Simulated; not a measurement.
Crystals of one structure type (CdI2 type), relaxed and computed with r²SCAN in a plane-wave PAW code.

```csv
crystal,a (Å),V (Å³/atom),gap (eV),ΔH_f (eV/atom)
SnSe2,3.841,27.80,0.99,-0.43
PtS2,3.548,20.40,1.23,-0.45
WSe2,3.331,21.84,none,-0.33
PtSe2,[?],[?],[?],[?]
```

### Question
Fill in the missing entries.

### Answer

- PtSe2, a (Å): 3.717
- PtSe2, V (Å³/atom): 23.25
- PtSe2, gap (eV): 0.55
- PtSe2, ΔH_f (eV/atom): -0.46

Not the usual ambient phase: WSe2, CdI2 type. Weakly bound layers, chains or molecules computed without a dispersion correction, so cells and soft constants are ill determined: SnSe2, CdI2 type; PtS2, CdI2 type; WSe2, CdI2 type; PtSe2, CdI2 type. All cells were relaxed under the symmetry of their starts (and spin orders); stability against distortions was not tested throughout. Rows with no word on spin ran without spin polarisation. Scalar-relativistic: spin–orbit coupling is off unless named, which matters more the heavier the elements.

Potentials: the later of the program's two PAW sets.

Formation energies count from the lowest solids of the elements computed at the same level, not from gases.
